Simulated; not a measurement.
A run. Input:

Input:
```yaml
crystal:
  lattice:
    - [6.2040246881, 0.0, 0.0]
    - [0.0, 3.2142707085, 0.0]
    - [0.0, 0.0, 5.3637589365]
  atoms:
    - { symbol: B, position: [0.1628074108, 0.25, 0.3995146461] }
    - { symbol: B, position: [0.3371925892, 0.75, 0.8995146461] }
    - { symbol: B, position: [0.8371925892, 0.75, 0.6004853539] }
    - { symbol: B, position: [0.6628074108, 0.25, 0.1004853539] }
    - { symbol: P, position: [0.8379147571, 0.25, 0.3927961896] }
    - { symbol: P, position: [0.6620852429, 0.75, 0.8927961896] }
    - { symbol: P, position: [0.1620852429, 0.75, 0.6072038104] }
    - { symbol: P, position: [0.3379147571, 0.25, 0.1072038104] }
kpoints:
  mp_grid: { grid: [5, 9, 5] }
basis: { xc_grid: 2 }
hamiltonian:
  xc: pbe
  dispersion: d3bj
  pseudopotentials: { kind: paw }
scf:
  occupations: { method: gaussian, width: 0.01 }
relax:
  f_tol: 0.01
  max_steps: 60
  cell: { stress_tol: 0.015 }
output: { eigenvalues: true }
```

Output (shortened):

```
Pseudopotential: B, paw, valence charge 3
Pseudopotential: P, paw, valence charge 5
Functional definition: PBE
Crystal: 8 atoms, lattice volume = 106.961 Å³
Basis set: ecut = 420 eV, 2087 PW (Γ), exchange–correlation on 90×48×72 points (8 copies of the dense FFT grid, shifted against one another)
Bands: 24, of which v1, the nominal top of the filled ones, is band 16 counted from 1 (15 counted from 0)
Symmetry: 8 space group operations
Space group: Pnma (ITA 62), of the structure as read, at distance tolerance 4.7e-5 Å
k-points: 45 of 225
SCF iter   1: F=—  HF=-3649.866318 eV  |F-HF|=—  |Δ(HF+E_count)|=         —  Δρ=3.50e-3  dr2=1.33e-2  ethr=1.77e-3  ⟨swp⟩=7.5  Hψ=6715  notcnv=0
preconditioner: auto → none
SCF iter   2: F=—  HF=-3649.867053 eV  |F-HF|=—  |Δ(HF+E_count)|=   7.35e-4  Δρ=1.58e-3  dr2=2.31e-3  ethr=4.15e-5  ⟨swp⟩=3.0  Hψ=2327  notcnv=0  defer=124
SCF iter   3: F=—  HF=-3649.867792 eV  |F-HF|=—  |Δ(HF+E_count)|=   7.39e-4  Δρ=4.93e-4  dr2=2.91e-4  ethr=7.21e-6  ⟨swp⟩=2.2  Hψ=1719  notcnv=0  defer=124
SCF iter   4: F=—  HF=-3649.867863 eV  |F-HF|=—  |Δ(HF+E_count)|=   7.06e-5  Δρ=1.25e-4  dr2=1.05e-5  ethr=9.11e-7  ⟨swp⟩=2.3  Hψ=1691  notcnv=0  defer=124
SCF iter   5: F=—  HF=-3649.867882 eV  |F-HF|=—  |Δ(HF+E_count)|=   1.89e-5  Δρ=1.71e-5  dr2=4.12e-7  ethr=3.29e-8  ⟨swp⟩=2.0  Hψ=1675  notcnv=0  defer=124
SCF iter   6: F=-3649.867882 eV  HF=-3649.867882 eV  |F-HF|=5.23e-9  |Δ(HF+E_count)|=   5.24e-8  Δρ=2.92e-6  dr2=8.76e-9  ethr=3.13e-10  ⟨swp⟩=10.9  Hψ=5903  notcnv=0
SCF 1 converged in 6 iterations: F = -3649.867882 eV  dr2 = 8.76e-9
relax step   1: F+E_penalty+E_count = -3649.86788206 eV  Δ(F+E_penalty+E_count) = +0.000e0 eV  max|allowed force component| = 2.662e-3 eV/Å  Δτ_max = 0.0000 Å  P = -0.013 GPa  Ω = 106.961 Å³  (6 SCF iters, dr2 threshold 1.00e-7 eV, accepted)
Crystal: 8 atoms, lattice volume = 106.961 Å³
iter 1 solved again at ethr=5.17e-7 eV; its pass at ethr=3.10e-3 eV (dr2=1.65e-4 eV) is discarded
SCF iter   1: F=—  HF=-3649.867877 eV  |F-HF|=—  |Δ(HF+E_count)|=         —  Δρ=2.73e-6  dr2=7.15e-9  ethr=5.17e-7  ⟨swp⟩=3.6  Hψ=10069  notcnv=0
preconditioner: auto → none
SCF iter   2: F=—  HF=-3649.867882 eV  |F-HF|=—  |Δ(HF+E_count)|=   5.16e-6  Δρ=1.56e-6  dr2=1.77e-9  ethr=2.23e-11  ⟨swp⟩=3.5  Hψ=2606  notcnv=0
SCF iter   3: F=—  HF=-3649.867882 eV  |F-HF|=—  |Δ(HF+E_count)|=   2.84e-9  Δρ=4.30e-7  dr2=1.96e-10  ethr=5.54e-12  ⟨swp⟩=2.0  Hψ=1791  notcnv=0
SCF iter   4: F=—  HF=-3649.867882 eV  |F-HF|=—  |Δ(HF+E_count)|=  3.15e-10  Δρ=1.16e-7  dr2=1.27e-11  ethr=1.00e-12  ⟨swp⟩=2.1  Hψ=1707  notcnv=0
iter 5 did not close the SCF: its close was put off for the readings that it lacked (scf_convergence_deferred on its scf_iter line)
SCF iter   5: F=-3649.867882 eV  HF=-3649.867882 eV  |F-HF|=1.82e-12  |Δ(HF+E_count)|=  1.50e-11  Δρ=2.28e-8  dr2=9.26e-13  ethr=1.00e-12  ⟨swp⟩=1.0  Hψ=1080  notcnv=0
iter 6 did not close the SCF: its close was put off for the readings that it lacked (scf_convergence_deferred on its scf_iter line)
SCF iter   6: F=-3649.867882 eV  HF=-3649.867882 eV  |F-HF|=1.36e-12  |Δ(HF+E_count)|=  1.82e-12  Δρ=7.77e-9  dr2=2.70e-14  ethr=1.00e-12  ⟨swp⟩=1.0  Hψ=1080  notcnv=0
iter 7 did not close the SCF: its close was put off for the readings that it lacked (scf_convergence_deferred on its scf_iter line)
SCF iter   7: F=-3649.867882 eV  HF=-3649.867882 eV  |F-HF|=9.09e-13  |Δ(HF+E_count)|=  1.36e-12  Δρ=1.69e-9  dr2=1.98e-15  ethr=1.00e-12  ⟨swp⟩=1.0  Hψ=1080  notcnv=0
iter 8 did not close the SCF: its close was put off for the readings that it lacked (scf_convergence_deferred on its scf_iter line)
SCF iter   8: F=-3649.867882 eV  HF=-3649.867882 eV  |F-HF|=4.55e-13  |Δ(HF+E_count)|=  9.09e-13  Δρ=1.98e-10  dr2=3.47e-17  ethr=1.00e-12  ⟨swp⟩=1.0  Hψ=1080  notcnv=0
SCF iter   9: F=-3649.867882 eV  HF=-3649.867882 eV  |F-HF|=9.09e-13  |Δ(HF+E_count)|=    0.00e0  Δρ=9.92e-11  dr2=1.08e-17  ethr=1.00e-12  ⟨swp⟩=2.8  Hψ=3572  notcnv=0
SCF 2 converged in 9 iterations: F = -3649.867882 eV  dr2 = 1.08e-17
relax step   2: F+E_penalty+E_count = -3649.86788206 eV  Δ(F+E_penalty+E_count) = -3.216e-9 eV  max|allowed force component| = 2.662e-3 eV/Å  Δτ_max = 0.0000 Å  P = -0.013 GPa  Ω = 106.961 Å³  stress off target by 1.43e-2 GPa  SCF on the basis re-selected at …
basis re-selected at this cell: Δ(F+E_penalty+E_count) = -3.216e-9 eV, ΔP =  0.000 GPa vs the last step
the relaxation is at rest under the 8 symmetry operations that the run kept from its start: a minimum is not shown …
SCF converged after 9 iterations
Stability not checked: this state was not tested for a lower state beside it, because too few of the mixer's solves of this state at the end of the SCF gave a …
Free energy (F): -3649.867882 eV
Harris-Foulkes:  -3649.867882 eV  (|F-HF|=9.09e-13)
Internal energy: -3649.867882 eV  (E = F + TS)
E sigma→0 (E₀):  -3649.867882 eV
Fermi energy:    8.284854 eV
--- Per-component energies (eV) ---
  E_band       = 35.916612
  E_kinetic    = 487.400224
  E_local      = -484.959329  (includes V_loc(G=0)·N_el)
  E_nonlocal   = 181.041073
  E_hartree    = 147.211155
  E_xc         = -378.767402
  E_vxc        = -401.057925  (∫ρ·V_xc dr)
  E_paw        = -2591.963745  (= ΣΔE_a)
  E_vpaw       = -40.929742  (= ΣTr[D̂ρ^β])
  E_aug_tail   = 0.000001  (compensation charges beyond the density's cutoff)
  E_ewald      = -1007.629796
  E_disp       = -2.200063  (pairwise vdW)
  E_smearing   =  0.000000  (= −TS)
  E_closure    = 0.000000  (closes the sum)
  Σ components = -3649.867882   (vs F -3649.867882, Δ=0.00e0)
  [band-id]    e_kinetic+e_local+e_nonlocal+2·e_hartree+e_vxc+e_vpaw+e_augmentation_tail = 35.916612   (vs E_band 35.916612, Δ=1.07e-8)
--- Forces (eV/Å), atoms counted from 1 ---
  atom   1  B     -0.00228536     0.00000000     0.00249009
  atom   2  B      0.00228536     0.00000000     0.00249009
  atom   3  B      0.00228536     0.00000000    -0.00249009
  atom   4  B     -0.00228536     0.00000000    -0.00249009
  atom   5  P      0.00266195     0.00000000     0.00232086
  atom   6  P     -0.00266195     0.00000000     0.00232086
  atom   7  P     -0.00266195     0.00000000    -0.00232086
  atom   8  P      0.00266195     0.00000000    -0.00232086
  max |Σ_I F_I| component: 1.52e-18 eV/Å
--- Stress (GPa, compression-positive) ---
       -0.012106       0.000000       0.000000
        0.000000      -0.014251       0.000000
        0.000000       0.000000      -0.012711
  P = ⅓ Tr σ = -0.0130 GPa (-0.130 kbar)
--- Band table (eV; the first three rows and the last of 45) ---
  k-point 0: bands = ["-7.7868", "-5.9825", "-4.8204", "-2.8979", "-0.3401", "-0.0184", "1.2186", "1.8144", "2.5176", "3.2997", "4.8740", "5.6680", "6.6888", "6.8321", "7.1598", "7.9310", "9.0992", "9.5330", "9.5812", "10.8326", "11.5408", "11.7665", "12.5096", "12.7247"]
  k-point 1: bands = ["-7.6590", "-6.2280", "-4.6676", "-3.0188", "-1.1181", "0.4936", "1.3104", "2.2630", "3.3762", "3.4158", "4.6716", "5.8131", "6.1114", "6.2788", "6.8811", "7.5773", "9.1234", "9.4091", "9.4958", "11.1619", "11.3066", "11.9100", "12.9532", "13.1753"]
  k-point 2: bands = ["-7.2947", "-6.7634", "-4.2251", "-3.5727", "-1.0864", "-0.4363", "2.9997", "3.4393", "3.7441", "4.2139", "4.6385", "4.7064", "5.0172", "5.9819", "6.2344", "6.8762", "9.0800", "9.2848", "9.8350", "10.5730", "12.0190", "12.2883", "12.8147", "13.1910"]
  k-point 44: bands = ["-4.8565", "-4.6952", "-3.8604", "-3.7301", "-1.0597", "-0.8701", "-0.1785", "0.0312", "2.7814", "3.2583", "3.6954", "3.9640", "4.1555", "4.6162", "4.9525", "5.2926", "10.0160", "10.3533", "10.8876", "11.0853", "11.5462", "12.0434", "12.6087", "12.7327"]
--- Relaxed structure (1 steps of the walk, 1 accepted, 1 SCFs on fresh bases) ---
  F+E_penalty+E_count = -3649.86788206 eV   max|allowed force component| = 2.662e-3 eV/Å   (the final SCF, on the basis selected at the relaxed cell)
  cell:  # Å, volume = 106.9609 Å³
    - [6.2040246881, 0.0, 0.0]
    - [0.0, 3.2142707085, 0.0]
    - [0.0, 0.0, 5.3637589365]
  atoms:
    - { symbol: B, position: [0.1628074108, 0.24999999999999994, 0.3995146460999999] }
    - { symbol: B, position: [0.3371925892, 0.7499999999999999, 0.8995146461] }
    - { symbol: B, position: [0.8371925891999998, 0.7499999999999999, 0.6004853539] }
    - { symbol: B, position: [0.6628074108, 0.24999999999999994, 0.10048535389999999] }
    - { symbol: P, position: [0.8379147571, 0.24999999999999994, 0.3927961896] }
    - { symbol: P, position: [0.6620852429, 0.7499999999999999, 0.8927961896] }
    - { symbol: P, position: [0.1620852429, 0.7499999999999999, 0.6072038104] }
    - { symbol: P, position: [0.33791475709999996, 0.24999999999999994, 0.1072038104] }
```

Cost: about 19 core-seconds (a rough figure) on shared cores.

The start of the workflow was typed in or built on a structure type; neither database checked (COD, Materials Project) lists it. It is not the phase usual at ambient conditions (space group No. 216). The cell was relaxed with PBE+D3(BJ) under the symmetry of its start; whether a distortion lowers the energy is not shown.

Potentials: the later of the program's two PAW sets.

The program is a plane-wave DFT code.
